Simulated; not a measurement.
Mo2CCl2:
```yaml
crystal:
  lattice:
    - [3.12934, 0.00000, 0.00000]
    - [-1.56467, 2.71009, 0.00000]
    - [0.00000, 0.00000, 38.00000]
  atoms:
    - { symbol: Cl, position: [0.00000, 0.00000, 0.42055] }
    - { symbol: Mo, position: [0.66667, 0.33333, 0.46970] }
    - { symbol: C, position: [0.00000, 0.00000, 0.50000] }
    - { symbol: Mo, position: [0.33333, 0.66667, 0.53030] }
    - { symbol: Cl, position: [0.00000, 0.00000, 0.57945] }
```
The layer is periodic in x and y and isolated along z.

In-plane strain on the PBE-relaxed layer, atoms relaxed; the unnamed program at the PBE level (PAW). Strained cells keep their symmetry and size, so buckling under compression is not allowed; words on stability below refer to the unstrained layer.

```tsv
strain x / y (%)	ΔE (meV/atom)	tension xx (N/m)	tension yy (N/m)	thickness (Å)	work function (eV)
-4 / -4	54.6	-13.85	-13.85	6.17	4.40
-2 / -2	13.1	-6.47	-6.47	6.10	4.61
-1 / 0	1.3	-2.47	-0.58	6.05	4.74
0 / 0	0.0	0.00	0.00	6.04	4.77
1 / 0	1.2	2.24	0.56	6.02	4.81
2 / 2	11.6	5.22	5.22	5.98	4.92
4 / 4	43.9	9.43	9.43	5.92	5.06
```

Space group P-3m1 (M2XT2 MXene (hcp sites)-type). The layer was typed in or built on a layer type; whether it exists free-standing was not checked. The cell was relaxed with PBE under the symmetry of its start; its stability against distortions is not shown here. The run is not spin-polarised.

Potentials: the later of the program's two PAW sets.
